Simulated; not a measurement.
Here is the system:

AgI:
Space group P6₃mc (No. 186); a = b = 4.560 Å, c = 7.452 Å, α = β = 90.00°, γ = 120.00°

```json
[
 {"atom": "I", "site": "2b", "symmetry": "3m.", "x": "0.3333", "y": "0.6667", "z": "0.0025"},
 {"atom": "Ag", "site": "2b", "symmetry": "3m.", "x": "0.6667", "y": "0.3333", "z": "0.1275"}
]
```

This is the PBEsol-relaxed structure.

Question: All from DFT-PBEsol with PAW potentials, unless another level is named. Give the Born charges (a third of the trace).

Answer: I -1.18, Ag +1.18 e.

Question: Next, the electronic dielectric constant ε∞ (DFPT)?

Answer: 5.46 (xx = yy), 5.53 (zz).

Question: Predict the largest static χ(2) component.

Answer: 5.4 pm/V in magnitude (zzz).

Space group P6_3mc (wurtzite). The PBEsol relaxation kept the symmetry of its start. No spin polarisation was allowed. Spin–orbit coupling is left out wherever it is not named.

Potentials: the later of the program's two PAW sets.
